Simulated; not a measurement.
In plane-wave PAW PBEsol, GaN in the rock salt structure (Fm-3m) relaxes to a = 4.220 Å. Ga has 6 nearest neighbours from 2.11 Å (octahedral); N has 6 nearest neighbours from 2.11 Å (octahedral). Its formation energy from the elements is -14 kJ/mol of atoms, with no fitted shifts.

The Kohn–Sham gap is 0.54 eV (indirect). The valence maximum lies on the K–Γ line, 53 % of the way from K and the conduction minimum at X (3 equivalent valleys). The screened hybrid HSE06 puts the gap at 1.88 eV. Gap from PBEsol with spin–orbit coupling: 0.54 eV. Electrons at the band edge weigh 0.18, 0.18, 0.47 mₑ (principal values). The hole mass is 0.28, 1.1, 4.3 mₑ (principal values).

An equation-of-state fit gives a bulk modulus of 232 GPa. The relaxed-ion elastic constants in GPa are C11 = 360, C12 = 169, C44 = 216. The elastic constants imply a Debye temperature near 717 K. Perturbation theory gives ε∞ = 8.21. Born charges are Ga +3.57, N -3.57 e.

This is a known high-pressure phase of the composition, computed here at zero pressure and temperature. The PBEsol relaxation kept the symmetry of its start; its stability against distortions is not shown here. The references are the lowest solids computed at this level, not always the standard phases (solids in place of the gases). Spin–orbit coupling is left out wherever it is not named.

Potentials: the earlier of the program's two PAW sets. The files were generated under PBE; for other functionals the program regenerates the frozen cores, and for LDA and PBEsol the local potential too.
